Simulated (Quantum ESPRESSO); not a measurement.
## Electric field gradients in BaClF (changed cell)

```xyz
6
Lattice="4.3962 0.0000 0.0000 0.0000 4.3962 0.0000 0.0000 0.0000 7.3538" Properties=species:S:1:pos:R:3 pbc="T T T"
Ba     0.0000     2.1981     5.8368
Ba     2.1981     0.0000     1.5170
Cl     2.1981     0.0000     4.7485
Cl     0.0000     2.1981     2.6052
F      0.0000     0.0000     0.0000
F      2.1981     2.1981     0.0000
```
The cell was made here from a computed Materials Project entry: strained by +1 % along the unique axis and by -0.5 % across it, atoms relaxed (PBE without dispersion, pw.x of a modified build of Quantum ESPRESSO, symmetry kept). The parent is BaClF in P4/nmm; whether this form has been observed was not checked. Stability against distortions was not tested.

Computed: field gradients by PBE PAW (JTH datasets; density from pw.x of Quantum ESPRESSO, gradients reconstructed from it by a script), 25 Ha, k-mesh 5×5×3 through Γ.

```csv
site,site symmetry,Vzz (a.u.),η_Q,∣C_Q∣ (MHz)
"Ba (atoms 1, 2)",4mm,-0.021,0.00,1.21 (¹³⁷Ba)
"Cl (atoms 3, 4)",4mm,-0.129,0.00,2.47 (³⁵Cl)
"F (atoms 5, 6)",-4m2,0.041,0.00,–
```

Quadrupole moments taken as inputs (sizes, barn, from the tables of PySCF and pymatgen): ¹³⁷Ba 0.245, ³⁵Cl 0.0817.

Convention: |Vzz| is the largest principal value, η_Q = (Vxx − Vyy)/Vzz, |C_Q| = |eQVzz/h|. Cores are frozen. Against all-electron runs on small test molecules, this scheme's |Vzz| missed by −3 to −9 % on Cl, −6 to +4 % (−29 % in KF) on F. Ba had no test against all-electron runs. Spin–orbit coupling is left out, a limit on Ba.
